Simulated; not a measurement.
Which starts lead to the lowest Mg3CdSe2O2 cell?

Theory: DFT PBE, scalar-relativistic, plane waves, PAW. Each cell gets a short relaxation within its symmetry: 420 eV, a coarse mesh through Γ, smearing of 0.15 eV, at most 16 steps to 0.08 eV/Å and 0.8 GPa. No spin polarisation. Energies are free energies per atom, good to about 0.1 eV/atom between metallic cells, end volumes are rough, and groups of ends are read at 0.1 Å.

The candidates are structure types from databases with the species swapped, cells proposed by chemical analogy and random cells on Wyckoff sites, with guessed sizes.

```tsv
#	made from	sites	V start (Å³/atom)
1	random sites (P6/mmm)	Mg 2d, 1b; Cd 1a; Se 2c; O 2e	19.6
2	random sites (P4mm)	Mg 2c, 1b; Cd 1b; Se 2c; O 2c	20.7
3	random sites (I4/mmm)	Mg 4c, 2a; Cd 2b; Se 4e; O 4d	18.6
4	random sites (Pmmm)	Mg 1d, 1g, 1a; Cd 1h; Se 1b, 1f; O 2r	22.6
5	random sites (P6mm)	Mg 2b, 1a; Cd 1a; Se 2b; O 2b	21.1
6	random sites (Pmmm)	Mg 2s, 1c; Cd 1f; Se 1a, 1h; O 2m	20.0
7	random sites (Cmmm)	Mg 4k, 2b; Cd 2c; Se 4i; O 4j	21.0
8	proposed by analogy (P3m1)	Mg 1b, 1a, 1c; Cd 1a; Se 1b, 1c; O 1a, 1a	17.8
9	random sites (P-6m2)	Mg 3k; Cd 1b; Se 1c, 1a; O 2i	20.2
10	random sites (P4mm)	Mg 1a, 2c; Cd 1b; Se 2c; O 2c	21.2
11	random sites (P-6m2)	Mg 2i, 1a; Cd 1f; Se 2h; O 1e, 1b	19.6
12	random sites (P-3m1)	Mg 3e; Cd 1a; Se 2c; O 2d	22.1
13	random sites (P-6m2)	Mg 3j; Cd 1f; Se 1d, 1b; O 1e, 1a	22.8
14	random sites (Pmmm)	Mg 2m, 1f; Cd 1c; Se 2i; O 2p	18.2
15	random sites (I4/mmm)	Mg 4d, 2b; Cd 2a; Se 4e; O 4e	22.6
16	proposed by analogy (P-4m2)	Mg 2g, 1c; Cd 1d; Se 2g; O 1a, 1b	17.8
17	proposed by analogy (P-4m2)	Mg 1a, 2f; Cd 1d; Se 2g; O 2g	17.8
18	random sites (P-4m2)	Mg 1c, 2e; Cd 1d; Se 2g; O 1a, 1b	22.6
19	random sites (P6/mmm)	Mg 3g; Cd 1b; Se 2c; O 2d	20.2
20	proposed by analogy (R-3m)	Mg 3a, 6c; Cd 3b; Se 6c; O 6c	16.0
21	random sites (P6/mmm)	Mg 3g; Cd 1a; Se 2c; O 2e	19.1
22	TiNb3Al2C2 cell (P3m1)	Mg 1c, 1c, 1a; Cd 1a; Se 1b, 1b; O 1a, 1c	18.2
23	random sites (P6/mmm)	Mg 3g; Cd 1b; Se 2e; O 2e	18.1
24	random sites (P-6m2)	Mg 3j; Cd 1e; Se 1a, 1b; O 2h	20.1
25	TiNb3Al2C2 cell (P3m1)	Mg 1c, 1c, 1a; Cd 1a; Se 1a, 1c; O 1b, 1b	18.2
26	random sites (I-4m2)	Mg 4e, 2a; Cd 2c; Se 4f; O 2d, 2b	20.3
27	random sites (I4/mmm)	Mg 4d, 2b; Cd 2a; Se 4e; O 4c	22.3
28	random sites (P4/mmm)	Mg 2h, 1b; Cd 1a; Se 2f; O 2h	20.3
29	random sites (Cmmm)	Mg 4e, 2d; Cd 2b; Se 4f; O 4k	18.4
30	random sites (P6/mmm)	Mg 2c, 1b; Cd 1a; Se 2d; O 2e	19.0
31	random sites (P6/mmm)	Mg 2d, 1a; Cd 1b; Se 2e; O 2c	19.0
32	random sites (P6/mmm)	Mg 3g; Cd 1a; Se 2d; O 2e	22.1
33	random sites (P4/mmm)	Mg 2f, 1d; Cd 1c; Se 2h; O 1a, 1b	20.7
```

Question: Which candidates end lowest after the short relaxation, and how do the others rank?

Answer: The lowest end has space group P-4m2 (No. 115) and 18.6 Å³/atom; only candidate 17 reaches it. The lowest start before relaxing, candidate 17, is that one.

```csv
#,E start (eV/atom),E end (eV/atom),end group,V end (Å³/atom),finished,same end as
17,0.05,0.00,P-4m2,18.6,yes,-
16,1.11,0.14,P-4m2,20.9,yes,-
8,0.85,0.17,P3m1,17.9,yes,-
20,0.38,0.22,R-3m,15.7,yes,-
25,0.60,0.26,P3m1,15.9,yes,-
22,2.24,0.37,P3m1,16.3,yes,-
27,0.73,0.42,I4/mmm,16.7,yes,-
11,2.15,0.52,P-6m2,19.2,stopped early,-
12,3.10,0.57,P-3m1,35.9,stopped early,-
19,1.08,0.72,P6/mmm,23.7,yes,-
13,1.34,0.77,P-6m2,19.1,yes,-
10,1.53,0.78,P4mm,18.0,stopped early,-
15,8.33,0.87,I4/mmm,20.4,stopped early,-
7,2.34,0.89,Cmmm,19.7,stopped early,-
9,1.51,0.97,P-6m2,21.2,yes,-
24,5.09,0.98,P-6m2,28.5,stopped early,-
2,2.41,1.05,P4mm,19.2,stopped early,-
29,1.11,1.07,Cmmm,20.6,yes,-
26,4.43,1.21,I-4m2,18.9,yes,-
18,2.07,1.28,P-4m2,26.4,yes,-
5,5.47,1.38,P6mm,25.9,stopped early,-
30,1.66,1.39,P6/mmm,23.0,yes,-
4,1.59,1.40,Pmmm,22.2,yes,-
1,2.17,1.45,P6/mmm,22.8,yes,-
3,2.55,1.48,I4/mmm,43.2,yes,-
6,1.81,1.50,Pmmm,20.5,yes,-
21,1.92,1.56,P6/mmm,19.2,stopped early,-
32,4.97,1.56,P6/mmm,52.2,yes,-
23,9.73,1.77,P6/mmm,41.8,stopped early,-
33,3.32,1.81,P4/mmm,29.3,yes,-
14,4.28,1.83,Pmmm,26.0,stopped early,-
28,3.81,1.86,P4/mmm,28.5,yes,-
31,2.85,2.05,P6/mmm,24.4,yes,-
```

Energies count from the lowest end; groups are read at 0.1 Å. Cells stopped early, at the step cap or the time limit, are upper bounds. Ends are matched loosely, so a merged end can be a slightly distorted copy, and ends listed apart can be strained forms of one structure.

The runs shown took about 41 CPU minutes on Arm Neoverse V1, a shared host. Some candidate types were left out of the draw beforehand, so a known form may be missing.
